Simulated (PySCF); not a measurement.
A molecule has these computed properties:

highest occupied level (PBE0/def2-TZVPD, PySCF; gas phase, geometry B3LYP-D3(BJ)/def2-TZVP): -16.00 eV
highest occupied level (PBE/def2-TZVPD, PySCF; gas phase, geometry B3LYP-D3(BJ)/def2-TZVP): -14.73 eV
orbital gap (PBE0/def2-TZVPD, PySCF; gas phase, geometry B3LYP-D3(BJ)/def2-TZVP): 7.13 eV
mean static polarisability (PBE/def2-TZVPD, PySCF; gas phase, geometry B3LYP-D3(BJ)/def2-TZVP): 29.4 bohr³
orbital gap (PBE/def2-TZVPD, PySCF; gas phase, geometry B3LYP-D3(BJ)/def2-TZVP): 4.89 eV
mean static polarisability (PBE0/def2-TZVPD, PySCF; gas phase, geometry B3LYP-D3(BJ)/def2-TZVP): 28.9 bohr³

**Question.** Identify it.
A. H4HfS (SMILES [SH][HfH3])
B. H2CdO (SMILES [OH][CdH])
C. CHOS+ (SMILES [OH+]=C=S)
D. C2H2F2+ (cation of SMILES C=C(F)F, charge +1, multiplicity 2)

**Answer.** C, CHOS+ (SMILES [OH+]=C=S). The others differ: H4HfS (SMILES [SH][HfH3]) has highest occupied level -6.93 eV (PBE/def2-TZVPD, PySCF; gas phase, geometry PBE0-D3(BJ)/def2-TZVP) and orbital gap 3.88 eV (PBE/def2-TZVPD, PySCF; gas phase, geometry PBE0-D3(BJ)/def2-TZVP); H2CdO (SMILES [OH][CdH]) has highest occupied level -6.33 eV (PBE/def2-TZVPD, PySCF; gas phase, geometry PBE0-D3(BJ)/def2-TZVP) and highest occupied level -7.88 eV (PBE0/def2-TZVPD, PySCF; gas phase, geometry PBE0-D3(BJ)/def2-TZVP); C2H2F2+ (cation of SMILES C=C(F)F, charge +1, multiplicity 2) has mean static polarisability 23.1 bohr³ (PBE0/def2-TZVPD, PySCF; gas phase, geometry B3LYP-D3(BJ)/def2-SVP) and mean static polarisability 23.8 bohr³ (PBE/def2-TZVPD, PySCF; gas phase, geometry B3LYP-D3(BJ)/def2-SVP).
